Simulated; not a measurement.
Given:

Mn3RhN:
```cif
data_Mn3NRh
_chemical_formula_sum 'Rh1 Mn3 N1'
_space_group_name_H-M_alt 'Pm-3m'
_space_group_IT_number 221
_space_group_name_Hall '-P 4 2 3'
_cell_length_a 3.70561
_cell_length_b 3.70561
_cell_length_c 3.70561
_cell_angle_alpha 90.000
_cell_angle_beta 90.000
_cell_angle_gamma 90.000
loop_
_atom_site_label
_atom_site_type_symbol
_atom_site_symmetry_multiplicity
_atom_site_Wyckoff_symbol
_atom_site_fract_x
_atom_site_fract_y
_atom_site_fract_z
_atom_site_occupancy
Rh1 Rh 1 a 0.00000 0.00000 0.00000 1
Mn1 Mn 3 c 0.00000 0.50000 0.50000 1
N1 N 1 b 0.50000 0.50000 0.50000 1
```

This is the PBEsol-relaxed structure.

Question: All from the unnamed program at the PBEsol level (PAW), unless another level is named. Give the electronic character.

Answer: metallic (no gap).

Question: And the density of states at the Fermi level?

Answer: 1.1 states/eV per atom (mean over ±0.08 eV).

Question: What about the formation energy from the elements (no fitted shifts)?

Answer: -20 kJ/mol of atoms.

The workflow started from an entry of the Crystallography Open Database (COD). Whether it is the stable phase at ambient conditions was not checked. The cell was relaxed with PBEsol under the symmetry of its start. At this level the phase is dynamically unstable (imaginary phonons). The workflow began spin-polarised and lost its moments. The volume moved by -17 % from the start of the relaxation. The volume fell by over 15 % from the filed cell, which may lack light atoms or belong to other conditions. The references are the lowest solids computed at this level, not always the standard phases (solids in place of the gases). Scalar-relativistic: spin–orbit coupling is off unless named, which matters more the heavier the elements.

Potentials: the later of the program's two PAW sets.
